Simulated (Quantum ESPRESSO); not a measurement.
# Al2SiGaO5N: convergence and cost over cutoff and k mesh

Computed values, not a measurement. The program is pw.x of Quantum ESPRESSO 7.5 (plane-wave density functional theory). The cell is made up: 10 atoms on a corundum lattice, with randomly drawn elements, strain and displacements, not relaxed. PseudoDojo standard norm-conserving files (v0.5 for PBE, v0.4.1 for LDA and PBEsol) set the functional; there is no spin polarisation, spin-orbit coupling or dispersion term, and the masses in the input are unused placeholders.

Input of the run in row 4:

```
&control calculation='scf', pseudo_dir='./dojo.nc.sr.pbe.v0_5.standard.upf', outdir='./o', disk_io='medium', tprnfor=.true., tstress=.true. /
&system ibrav=0, nat=10, ntyp=5, nbnd=35, ecutwfc=84.00895049, nosym=.true., tot_charge=0,
 occupations='smearing', smearing='fd', degauss=0.0018374661
/
&electrons conv_thr=7.350e-09, electron_maxstep=60, /
ATOMIC_SPECIES
Al 1.0 Al.upf
Ga 1.0 Ga.upf
N 1.0 N.upf
O 1.0 O.upf
Si 1.0 Si.upf
CELL_PARAMETERS angstrom
2.4126 1.3929 4.373
-2.4126 1.3929 4.373
0.0 -2.7858 4.373
ATOMIC_POSITIONS angstrom
Al -0.0259 -0.0072 4.597
Al -0.0177 -0.0062 1.8386
Si -0.0049 0.0895 8.5454
Ga 0.0078 0.0416 11.1718
O -0.9114 1.3712 7.6541
O -0.6682 -1.5719 7.7003
O 1.6372 0.1644 7.5763
O 0.8772 -1.3431 5.3449
N 0.6965 1.5576 5.442
O -1.6329 -0.1449 5.4965
K_POINTS automatic
6 6 6 1 1 1
```

The same cell was run at these settings. Meshes are shifted by half a step, and differences are from the last row, which is itself not exact.

```
cutoff (eV)     k mesh  k points solved  threshold (eV)  free energy less the last row's (eV)  pressure (GPa)  largest stress difference (GPa)  largest force difference (eV/Å)  iterations  wall time (s)  k-point pools              processor
        800  2 x 2 x 2                4           1e-04                                 1.724          -20.54                            26.39                            0.071           8             24              1  AMD EPYC, Zen 5 class
       1143  1 x 1 x 1                1           1e-07                                -1.963            1.36                             5.47                            0.563          11             31              1  AMD EPYC, Zen 5 class
        682  6 x 6 x 6              108           1e-07                                 9.397          -97.27                           103.19                            0.121          12            356              1  AMD EPYC, Zen 5 class
       1143  6 x 6 x 6              108           1e-07                                 0.003            5.67                             0.02                            0.000          12            840              1  AMD EPYC, Zen 5 class
       1437  8 x 8 x 8              256           1e-07                                 0.000            5.68                             0.00                            0.000          12           1054              4      Intel Xeon, older
```

Each pool is one process. Wall times include start-up and a band step at six k points, which weighs most on the coarsest meshes. The runs were on shared virtual cores whose load varied, so times are rough.